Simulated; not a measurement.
Problem. Name crystals whose computed values (DFT-r²SCAN+D4 with PAW potentials) fall in these windows: gap (eV) 1.4 to 1.9; B₀ by P(V) fit (GPa) 17 to 24.

Solution. 

```tsv
crystal	gap (eV)	B₀ by P(V) fit (GPa)
NiBr2, R-3m (Ni on 3a, Br on 6c)	1.69	19.8
NbS2Br2, C2/m (Nb on 4g, S on 4i, S on 4i, Br on 8j)	1.65	17.4
CoCl2, R-3m (Co on 3a, Cl on 6c)	1.53	19.8
PbO, P4/nmm (Pb on 2c, O on 2a)	1.64	19.3
```
Others may fit too.

Spin orders computed, not proven ground states: NiBr2, R-3m (Ni on 3a, Br on 6c) ferromagnetic; CoCl2, R-3m (Co on 3a, Cl on 6c) ferromagnetic. Standing as an ambient phase not checked: NiBr2, R-3m (Ni on 3a, Br on 6c); NbS2Br2, C2/m (Nb on 4g, S on 4i, S on 4i, Br on 8j); CoCl2, R-3m (Co on 3a, Cl on 6c). All cells were relaxed under the symmetry of their starts (and spin orders); stability against distortions was not tested throughout. Rows with no word on spin ran without spin polarisation. Spin–orbit coupling is left out wherever it is not named.

Potentials: the later of the program's two PAW sets.
